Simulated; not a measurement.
This cell of GaSe (beta-GaS type, space group P6_3/mmc) is off equilibrium:

```
CELL_PARAMETERS angstrom
      3.87493     0.00000     0.00000
     -1.93747     3.35579     0.00000
      0.00000     0.00000    16.63737
ATOMIC_POSITIONS crystal
  Ga 0.33333 0.66667 0.17644
  Ga 0.66667 0.33333 0.67644
  Ga 0.66667 0.33333 0.82356
  Ga 0.33333 0.66667 0.32356
  Se 0.33333 0.66667 0.60967
  Se 0.66667 0.33333 0.10967
  Se 0.66667 0.33333 0.39033
  Se 0.33333 0.66667 0.89033
```

All values below come from r2SCAN+rVV10 (plane waves to 500 eV, PAW, scalar-relativistic). k mesh 11×11×3 (Γ-centred), Fermi-Dirac smearing 0.05 eV. The energy includes the smearing's −TS. Compression counts positive. GaSe was relaxed with its symmetry unable to fall.

Question: What is the stress tensor (GPa)?

Answer: 
```
  -3.68     0.00     0.00
   0.00    -3.68     0.00
   0.00     0.00    -1.00
```
The pressure, a third of the trace, is -2.79 GPa.

Question: It is the relaxed cell scaled evenly to V/V₀ = 1.100, atoms relaxed where free. What is its energy relative to the relaxed cell?

Answer: 23.5 meV/atom.

(A scan under strain: stresses follow from slopes of the energy per volume, elastic moduli from its curvatures.)
